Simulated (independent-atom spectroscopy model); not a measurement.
**HoBRh₃: neutron scattering length density**

Material: HoBRh₃, density 11.248 g/cm³ (from a cell in the Crystallography Open Database). Computed from tabulated neutron scattering lengths and cross sections; absorption goes as the wavelength, and magnetic scattering is left out. The tabulated length and coherent cross section of Ho come from different measurements. The compound holds a resonant absorber, so the scattering length and the 1/v rule are uncertain.

Wavelength 4.75 Å.

| Quantity | Value |
| --- | --- |
| Scattering length density | 4.40 × 10⁻⁶ Å⁻² |
| Absorption coefficient | 46.8 cm⁻¹ |
| Incoherent coefficient | 0.0414 cm⁻¹ |
| N × coherent cross section (no crystal structure) | 0.344 cm⁻¹ |
| 1/e length, absorption and incoherent | 0.214 mm |
| X-ray scattering length density at Cu Kα (rₑNΣf₁, Henke) | 75.5 × 10⁻⁶ Å⁻² |
